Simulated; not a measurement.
NaI (rock salt, Fm-3m) under volume change, LDA in a plane-wave PAW code, scaled uniformly.

```tsv
V (Å³/atom)	E − E(relaxed) (meV/atom)	P (GPa)	gap on the k-mesh (eV)
27.894	___	___	___
28.814	8.1	1.50	3.83
29.733	1.9	0.69	3.72
30.653	0.0	0.01	3.62
31.573	1.7	-0.57	3.53
32.492	6.3	-1.05	3.45
33.412	___	___	___
```

Problem. Complete the blanks.

Solution. 
- 27.894, E − E(relaxed) (meV/atom): 19.4
- 27.894, P (GPa): 2.46
- 27.894, gap on the k-mesh (eV): 3.95
- 33.412, E − E(relaxed) (meV/atom): 13.6
- 33.412, P (GPa): -1.45
- 33.412, gap on the k-mesh (eV): 3.37

Problem. What does a third-order Birch–Murnaghan fit give for V₀, B₀ and B′?

Solution. V₀ = 30.66 Å³/atom, B₀ = 20.8 GPa, B′ = 4.8.

Problem. How does the gap respond to pressure near equilibrium?

Solution. dE_g/d ln V ≈ -3.2 eV, so dE_g/dP = −(dE_g/d ln V)/B₀ ≈ 150 meV/GPa (for the gap sampled on this mesh).

The LDA relaxation kept the symmetry of its start; phonons on a q-mesh show no instability. Scalar-relativistic: spin–orbit coupling is off unless named, which matters more the heavier the elements.

Potentials: the later of the program's two PAW sets.
